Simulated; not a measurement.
**Is this InGa₃As₂ stable against decomposition?**

Method: DFT PBE, scalar-relativistic, plane waves, PAW. All cells share a 420 eV cutoff and Γ-centred k meshes spaced at most about 0.3 Å⁻¹ (about 0.25 or finer for metals, 2π included). No spin polarisation.

The zero of energy is the elements' standard structures at the same level; no fitted shifts are applied.

These are static total energies at zero pressure. The reference form of As is held partly by dispersion forces, which this level lacks.

The competitors are the elements and 9 reference phases of this chemical system (from databases or known types, among them Ga3As, GaAs, In2GaAs3, In3As, In3Ga, InAs, InGa, InGa3), relaxed at the same level; other known phases may be missing.

The candidate was reached from: TmB2Ru3 type (P6/mmm).

```
CELL_PARAMETERS angstrom
6.49066 0.00000 0.00000
-3.24533 5.62108 0.00000
0.00000 0.00000 3.87359
ATOMIC_POSITIONS crystal
In 0.00000 0.00000 0.00000
Ga 0.50000 0.00000 0.50000
Ga 0.50000 0.50000 0.50000
Ga 0.00000 0.50000 0.50000
As 0.33333 0.66667 0.00000
As 0.66667 0.33333 0.00000
```

Task: Into what would it decompose?

Result: Its formation energy is 0.111 eV/atom. The lowest competing mixture at this composition is this:

| phase | space group | source | share of atoms | ΔE_f (eV/atom) |
| --- | --- | --- | --- | --- |
| In | - | element | 0.1667 | -0.0017 |
| Ga | - | element | 0.1667 | -0.0013 |
| GaAs | F-43m (No. 216) | COD | 0.6667 | -0.352 |

The lowest database cells of In (-0.0017) and Ga (-0.0013) lie slightly below the reference, hence the non-zero entries.

The mixture lies at -0.235 eV/atom, and the candidate lies 0.35 eV/atom above it. The candidate matches no cell in the subsets of the Crystallography Open Database and the Materials Project at hand. The margin is far too high for a likely synthesis.
